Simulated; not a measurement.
The relaxed structure here is a generated cell of Ir: the first start was made by placing the elements on the sites of a structure type, and the end was not matched to a known phase here, so it may be hypothetical. Known forms of Ir include space group No. 225.

The end point of a relaxation of Ir. Space group Pm-3n (No. 223). Computed with PBEsol (plane waves to 420 eV, PAW, scalar-relativistic).

Space group Pm-3n (No. 223); a = b = c = 4.891 Å, α = β = γ = 90.00°

```json
[
 {"atom": "Ir", "site": "6c", "symmetry": "-4m.2", "x": "0.0000", "y": "0.5000", "z": "0.2500"},
 {"atom": "Ir", "site": "2a", "symmetry": "m-3.", "x": "0.0000", "y": "0.0000", "z": "0.0000"}
]
```

```json
{
  "volume_per_atom": "14.62 Å³",
  "density": "21.83 g/cm³",
  "band_gap": "zero (metallic)",
  "Density of states at the Fermi level": "about 1.4 states/eV/atom (0.05 eV Fermi–Dirac broadening, 10×10×10 k-mesh)",
  "shortest_distances": "Ir–Ir 2.45 Å",
  "k-mesh": "10×10×10"
}
```

Band energies at high-symmetry points (eV from the Fermi level; labels of this space group; no spin-orbit coupling), from −5 eV up to 0.8 eV:

| point | energies |
|---|---|
| Γ | -4.71 -4.62 -4.62 -4.34 -4.34 -3.65 -3.65 -3.65 -3.34 -3.34 -3.34 -1.64 -1.64 -1.64 -1.46 -1.46 -1.46 -1.27 -1.27 -0.37 -0.37 0.36 0.36 0.36 |
| X | -4.93 -4.93 -4.68 -4.68 -4.17 -4.17 -3.78 -3.78 -3.52 -3.52 -3.15 -3.15 -2.41 -2.41 -2.26 -2.26 -1.97 -1.97 -1.03 -1.03 -0.45 -0.45 -0.21 -0.21 -0.16 -0.16 |
| M | -4.67 -4.37 -4.20 -3.96 -3.90 -3.90 -3.28 -3.28 -2.82 -2.82 -2.69 -2.50 -1.65 -1.62 -1.11 -1.03 -0.98 -0.98 -0.72 -0.10 -0.09 -0.09 0.12 0.32 0.32 |
| R | -4.57 -4.57 -4.57 -4.57 -4.57 -4.57 -4.06 -4.06 -4.06 -4.06 -4.06 -4.06 -1.88 -1.88 -1.88 -1.88 -1.88 -1.88 -0.27 -0.27 -0.27 -0.27 -0.27 -0.27 0.10 0.10 0.10 0.10 |

No spin polarisation in the result.

The run could not lose the symmetry of its start, so the end can be a saddle point.

All atoms sit on sites fixed by symmetry, so only the cell could relax.
